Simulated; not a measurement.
Consider the following.

LaCeN₂:
```cif
data_CeLaN2
_chemical_formula_sum 'La1 Ce1 N2'
_space_group_name_H-M_alt 'P 1'
_space_group_IT_number 1
_cell_length_a 6.35559
_cell_length_b 6.35559
_cell_length_c 6.35559
_cell_angle_alpha 33.379
_cell_angle_beta 33.379
_cell_angle_gamma 33.379
loop_
_space_group_symop_operation_xyz
  'x, y, z'
loop_
_atom_site_label
_atom_site_type_symbol
_atom_site_fract_x
_atom_site_fract_y
_atom_site_fract_z
_atom_site_occupancy
La1 La 0.50000 0.50000 0.50000 1
Ce1 Ce 0.00000 0.00000 0.00000 1
N1 N 0.74364 0.74364 0.74364 1
N2 N 0.25636 0.25636 0.25636 1
```
The run is spin-polarised, in the one order tried: ferromagnetic.

This is the r²SCAN-relaxed structure.

All from r²SCAN (plane waves, PAW), unless another level is named. Predict the Bader charges.

La +1.69, Ce +1.85, N -1.77 e.

Space group R-3m. The first step of the workflow began from a Materials Project structure, measured or hypothetical; the Crystallography Open Database copy checked does not list it. With La and Ce taken as one species the cell is close to the higher symmetry Fm-3m, so it may be an ordered model of a mixed-site phase. Its standing as an ambient phase is unchecked. The cell was relaxed with r²SCAN under the symmetry of its start; its stability against distortions is not shown here. The final state is ferromagnetic, the only order run, not a proven ground state. The cell computed holds one magnetic atom, so no antiferromagnetic order was within reach. Caveat: open 4f shells can settle in a state that is not the lowest. Other orbital occupations within this spin state were not tried. No Hubbard U is applied. Spin–orbit coupling is left out wherever it is not named.

Potentials: the later of the program's two PAW sets.
